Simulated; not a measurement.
**Li₃ClO: frozen normal mode**

Method: DFT PBE, scalar-relativistic, plane waves, PAW. Settings: plane waves to 420 eV, k-mesh 6×6×6 (Γ-centred), Gaussian smearing 0.05 eV. No spin polarisation. Energies are free energies at this smearing, counted from the undisturbed cell; pressure is positive in compression.

Reference structure (relaxed at this level; it needn't be the usual structure):

```xyz
5
Lattice="3.8866 0.0000 0.0000 0.0000 3.8866 0.0000 0.0000 0.0000 3.8866" Properties=species:S:1:pos:R:3 pbc="T T T"
Li    0.0000    1.9433    1.9433
Li    1.9433    0.0000    1.9433
Li    1.9433    1.9433    0.0000
Cl    0.0000    0.0000    0.0000
O     1.9433    1.9433    1.9433
```

A zone-centre mode of this cell is frozen in: each atom moves by x times its row below, so x is the largest displacement.
```
atom ux uy uz
 Li1   0.636  0.000  0.000
 Li2   1.000  0.000  0.000
 Li3   1.000  0.000  0.000
 Cl4  -0.691  0.000  0.000
  O5   0.388  0.000  0.000
```

```csv
x (Å),ΔE (meV/cell),force along the mode (eV/Å),pressure (GPa),gap on the mesh (eV)
-0.3000,149.1,1.21,1.8,4.76
-0.1500,?,0.44,0.4,?
0.0000,0.0,0.00,0.0,4.84
0.0375,1.8,-0.10,0.0,4.83
0.0750,7.3,-0.20,?,?
0.1125,16.8,-0.31,0.2,4.83
0.1875,50.2,-0.59,0.7,4.81
0.2250,75.7,-0.77,1.0,4.79
0.2625,108.3,-0.97,1.3,4.78
```

By symmetry 0.3000 repeats -0.3000, -0.2250 repeats 0.2250, 0.1500 repeats -0.1500, -0.0750 repeats 0.0750 in energy; the slope of the energy along the path changes sign there.

Problem. Give the withheld values.

Solution. ΔE (meV/cell) at x (Å) = -0.1500: 30.9; gap on the mesh (eV) at x (Å) = -0.1500: 4.82; pressure (GPa) at x (Å) = 0.0750: 0.1; gap on the mesh (eV) at x (Å) = 0.0750: 4.83.

Cost: 9 runs of about 0.65 core-minutes in all, on Arm Neoverse V1 (shared hosts).